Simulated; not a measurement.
## Does relaxation matter for the field gradients of SnO with Pb replacing Sn?

Start: a supercell of SnO (space group P4/nmm) built from a computed structure from the Materials Project (it need not be an observed phase), with all atoms left at the host's positions.

Space group P4mm (No. 99); a = 7.6274, c = 9.7738 Å.

| site | Wyckoff | site symmetry | x | y | z |
| --- | --- | --- | --- | --- | --- |
| Pb | 1a | 4mm | 0.0000 | 0.0000 | 0.1177 |
| Sn2 | 1a | 4mm | 0.0000 | 0.0000 | 0.6177 |
| Sn3 | 2c | 2mm. | 0.0000 | 0.5000 | 0.1177 |
| Sn4 | 2c | 2mm. | 0.0000 | 0.5000 | 0.6177 |
| Sn7 | 1b | 4mm | 0.5000 | 0.5000 | 0.1177 |
| Sn8 | 1b | 4mm | 0.5000 | 0.5000 | 0.6177 |
| Sn9 | 4d | ..m | 0.2500 | 0.7500 | 0.3823 |
| Sn10 | 4d | ..m | 0.2500 | 0.7500 | 0.8823 |
| O17 | 4e | .m. | 0.2500 | 0.0000 | 0.0000 |
| O18 | 4e | .m. | 0.2500 | 0.0000 | 0.5000 |
| O19 | 4f | .m. | 0.2500 | 0.5000 | 0.0000 |
| O20 | 4f | .m. | 0.2500 | 0.5000 | 0.5000 |

One atom of each set is listed.

The numbers come from a DFT calculation (PBE, plane waves and PAW, scalar-relativistic, 420 eV cutoff, Γ-centred 3×3×2 k-points, Fermi–Dirac smearing 0.01 eV).

The largest force at the start is 2.6 eV/Å. Relaxing the ions at fixed cell moves them by 0.131 Å at most (atom 1, Pb) and 0.041 Å rms.

```
site  moved (Å)              first shell before                    first shell after  V_zz before (10²¹ V/m²)  η before
  Pb      0.131                   4 O at 2.23 Å                        4 O at 2.37 Å                    -25.7      0.00
 Sn3      0.013                   4 O at 2.23 Å                   4 O at 2.20–2.24 Å                   -17.71      0.03
 Sn4      0.039                   4 O at 2.23 Å                   4 O at 2.24–2.25 Å                   -17.40      0.00
 Sn7      0.013                   4 O at 2.23 Å                        4 O at 2.22 Å                   -17.61      0.00
 Sn9      0.004                   4 O at 2.23 Å                   4 O at 2.22–2.24 Å                   -17.66      0.01
Sn10      0.033                   4 O at 2.23 Å                   4 O at 2.22–2.24 Å                   -17.51      0.01
 O17      0.073  3 Sn at 2.23 Å, 1 Pb at 2.23 Å  3 Sn at 2.20–2.22 Å, 1 Pb at 2.37 Å                    -0.86      0.07
 O18      0.021                  4 Sn at 2.23 Å                       4 Sn at 2.24 Å                    0.051      0.25
 O19      0.020                  4 Sn at 2.23 Å                  4 Sn at 2.22–2.24 Å                     0.13      0.05
 O20      0.004                  4 Sn at 2.23 Å                  4 Sn at 2.22–2.25 Å                    -0.13      0.40
```

(1) What are V_zz and η after the relaxation?

Results:

(1) 

| site | V_zz after | η after | change of V_zz |
| --- | --- | --- | --- |
| Pb | -21.6 | 0.00 | +4.20 |
| Sn3 | -18.73 | 0.14 | -1.02 |
| Sn4 | -17.23 | 0.11 | +0.17 |
| Sn7 | -18.74 | 0.00 | -1.13 |
| Sn9 | -17.66 | 0.01 | 0.00 |
| Sn10 | -17.52 | 0.05 | -0.01 |
| O17 | -1.41 | 0.44 | -0.55 |
| O18 | 0.45 | 0.00 | +0.40 |
| O19 | 0.88 | 0.18 | +0.75 |
| O20 | -0.73 | 0.72 | -0.60 |

The largest change of V_zz is on Pb, from -25.7 to -21.6. In per cent, |V_zz| changes by -16 on Pb, -1 to +6 on Sn (all sites that start above 2). Where |V_zz| stays above 0.1, η moves most on O17, from 0.07 to 0.44. The table leaves out 2 of the 12 sites, with |V_zz| up to 17.46; their tensors move by 0.15 at most along any direction. The statements above cover all sites. The electronic state changes along with the positions (the gap closes), so the changes aren't those of geometry alone. The host's own positions weren't relaxed first, so part of the change far from the defect can be the host's relaxation.

The defect repeats with the cell of 32 atoms, so it feels its images: sites between two images don't show the values beside a lone defect, and zeros or small values of η there can come from the images' arrangement. O and Sn carry a gradient in the pure host already, so the values there aren't the defect's effect alone. Spin–orbit coupling is left out, which by the program's warning shifts gradients at and beside heavy atoms such as Pb by some per cent, and by up to a factor of two.
Before: With a gap of 0.2 eV on this mesh, small gradients can still move by 0.1 × 10²¹ V/m² or more as the k-mesh gets denser. The neighbours have not yet relaxed around the defect (largest force 2.6 eV/Å), so a real crystal will differ.
After: The run isn't spin-polarised, and a state with spin may lie lower. The relaxation keeps the site symmetry 4mm of the start, so the impurity can move only along its axis; a distortion that would localise the partly filled state isn't explored. The defect cell has no gap above 0.1 eV on its mesh, so the values can hang on the smearing and the k-mesh.

Run times: of two timed runs behind this (inputs of 32 atoms), the shorter took 92 s of wall time and the longer 6.4 min, on one thread of Arm Neoverse V2. Launch command: `dft run input.yaml --threads 1 --pin off --max-ram 3072MiB --backend cpu --events-out ev --progress --plain --runs-dir out`. The machines were shared, and the program was a development build.
